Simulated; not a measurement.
Rb₃Na: energy from the work of forces and stress

```yaml
crystal:
  lattice:
    - [6.76060, 0.00000, 0.00000]
    - [0.00000, 6.76060, 0.00000]
    - [0.00000, 0.00000, 6.76060]
  atoms:
    - { symbol: Rb, position: [0.00000, 0.50000, 0.50000] }
    - { symbol: Rb, position: [0.50000, 0.00000, 0.50000] }
    - { symbol: Rb, position: [0.50000, 0.50000, 0.00000] }
    - { symbol: Na, position: [0.00000, 0.00000, 0.00000] }
```

Computed with DFT PBEsol, scalar-relativistic, plane waves, PAW.

Plane waves to 420 eV, a k mesh through Γ of 6×6×6 on the computed 4-atom cell and Gaussian smearing (0.10 eV); no spin polarisation.

At the start the stress (GPa, compression positive, xx yy zz yz xz xy) is -0.22 -0.22 -0.22 0.00 0.00 0.00 and all forces are under 0.005 eV/Å. Each variant moves atoms by u and then strains the cell by ε, so an atom ends at (r + u)(1 + ε); shears are tensor components, each standing twice in ε. The starting volume is 309.00 Å³.

Variant 1: no strain, moves (Å) Rb3 (-0.003, -0.246, -0.283). There the stress is -0.19 -0.18 -0.20 0.02 0.00 0.00 GPa and the forces (eV/Å) are Rb1 (0.00, 0.01, -0.08); Rb2 (0.00, -0.07, -0.08); Rb3 (0.00, 0.08, 0.16); Na4 (0.00, -0.02, -0.01).

Variant 2: strain (xx yy zz yz xz xy, %) 0.63 1.62 1.34 -2.00 -0.34 1.38, moves (Å) Rb1 (-0.028, 0.004, -0.022); Rb2 (0.006, 0.019, 0.013); Rb3 (0.002, 0.011, 0.009); Na4 (0.020, -0.034, 0.000). There the stress is -0.29 -0.31 -0.30 0.08 0.02 -0.06 GPa and the forces (eV/Å) are Rb1 (0.02, 0.00, 0.01); Rb2 (-0.01, -0.01, 0.00); Rb3 (-0.01, 0.00, -0.01); Na4 (0.00, 0.01, 0.00).

Variant 3: strain (xx yy zz yz xz xy, %) -3.57 -3.57 -3.57 0.00 0.00 0.00. There the stress is 0.15 0.15 0.15 0.00 0.00 0.00 GPa.

Variant 4: strain (xx yy zz yz xz xy, %) 3.88 1.15 3.34 -0.59 3.00 -0.33, moves (Å) Rb1 (0.037, -0.012, 0.029); Rb2 (0.006, 0.000, -0.045); Rb3 (-0.018, 0.027, 0.071); Na4 (-0.024, -0.016, -0.055). There the stress is -0.41 -0.37 -0.40 0.02 -0.10 0.01 GPa and the forces (eV/Å) are Rb1 (-0.03, 0.00, 0.01); Rb2 (0.01, 0.00, 0.03); Rb3 (0.01, -0.01, -0.04); Na4 (0.00, 0.00, 0.01).

Estimate each change of free energy from forces and stresses by the trapezoid rule along the path (r + tu)(1 + tε), t from 0 to 1, and compare with the computed change.

The derivative of the energy along the path is −F·u(1 + tε) for the atoms and −V σ(1 + tε)⁻¹ : ε for the cell, with F, σ and V taken at t (σ positive in compression; 1 eV/Å³ = 160.2 GPa). Averaging t = 0 and t = 1 gives, in meV per atom:
| variant | work on atoms | work on cell | sum | computed |
| --- | --- | --- | --- | --- |
| 1 | 8.3 | 0.0 | 8.3 | 8.2 |
| 2 | 0.2 | 5.6 | 5.8 | 5.9 |
| 3 | 0.0 | -2.1 | -2.1 | -2.5 |
| 4 | 0.8 | 14.3 | 15.1 | 15.5 |

The rule is exact for a quadratic energy surface and overshoots a term ct³ by c/2, so the difference between the last two columns measures the net anharmonic part along the path (terms of opposite sign can cancel, and the finite basis adds a little): 1 to 17 % here.

Time and hardware: 5 timed runs behind this (PBEsol single point; inputs of 4 atoms) took 9.4 s to 2.6 min of wall time each (median 53 s), on one thread (processor not recorded). Launch command: `dft run input.yaml --threads 1 --pin off --max-ram 1331MiB --backend cpu --events-out ev --progress --plain --runs-dir out`. The program was a development build.
